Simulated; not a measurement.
Input:

Starting cell, SnS (rock salt):

```yaml
crystal:
  lattice:
    - [0.00000, 5.69341, 5.69341]
    - [2.84671, 2.84671, 5.69341]
    - [2.84671, 2.84671, 0.00000]
  atoms:
    - { symbol: Sn, position: [0.00000, 0.50000, 0.50000] }
    - { symbol: Sn, position: [0.50000, 0.50000, 0.50000] }
    - { symbol: S, position: [0.00000, 0.00000, 0.00000] }
    - { symbol: S, position: [0.50000, 0.00000, 0.00000] }
```

The atoms are displaced by Q × the pattern below (from a DFPT mode at X = (0.5, 0.5, 0.0), largest move 1; Q in Å), at fixed cell. It is one choice among 2 degenerate patterns. (q is in reciprocal vectors of the primitive cell; the cell shown is doubled to hold the pattern.)

```tsv
atom	x	y	z
Sn1	0.000	0.103	0.000
Sn2	0.000	-0.103	0.000
S3	0.000	-1.000	0.000
S4	0.000	1.000	0.000
```

All values below come from LDA (plane waves to 420 eV, PAW, scalar-relativistic). k mesh 10×10×10 (Γ-centred), Fermi-Dirac smearing 0.05 eV. Energies are smeared free energies. SnS was relaxed with its symmetry unable to fall. This is one of several known forms of SnS; the measured ambient cells at hand have space group No. 62. ΔE is measured from the undisplaced structure.

The scan covers Q from -0.100 to 0.100 Å in 13 points.

Which space group does the distorted structure have?

Cmcm (No. 63), lowered from Fm-3m.

Is this a single well or a double well?

A single well with its minimum at or next to zero displacement.

What is the energy change at Q = 0.100 Å?

8.4 meV/cell.

What harmonic wavenumber does the curvature at Q = 0 give?

78 cm⁻¹.

(A displaced cell: forces are minus the slopes of the energy, force constants its curvatures, and phonons follow from these.)
